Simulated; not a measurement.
TaS2 in space group P6_3/mmc (No. 194; Ta on 2a, S on 4f, Ta on 2b, S on 4f) under volume change, LDA in a plane-wave PAW code, shape and atoms relaxed at each volume.

```
V (Å³/atom)  E − E(relaxed) (meV/atom)     P (GPa)
-----------  -------------------------  ----------
16.133                            31.5        7.30
16.665                            12.7        4.20
17.196                      (withheld)  (withheld)
17.728                             0.0       -0.01
18.260                      (withheld)  (withheld)
18.792                             7.6       -2.00
19.324                            15.0       -2.38
```

What belongs in the gaps?


- 18.260, E − E(relaxed) (meV/atom): 2.2
- 18.260, P (GPa): -1.23
- 17.196, E − E(relaxed) (meV/atom): 2.8
- 17.196, P (GPa): 1.81

What does a third-order Birch–Murnaghan fit give for V₀, B₀ and B′?

V₀ = 17.74 Å³/atom, B₀ = 47.6 GPa, B′ = 11.0.

The start of the workflow was typed in or built on a structure type; the Crystallography Open Database files this formula in space group No. 194, but the cells were not matched. It is not the phase usual at ambient conditions (space group No. 164). The LDA relaxation kept the symmetry of its start; whether a distortion lowers the energy is not shown. No spin polarisation was allowed. A crystal of weakly bound layers computed without a dispersion correction: the cell and the soft elastic constants depend strongly on that. Spin–orbit coupling is left out wherever it is not named.

Potentials: the earlier of the program's two PAW sets. The files were generated under PBE; for other functionals the program regenerates the frozen cores, and for LDA and PBEsol the local potential too.
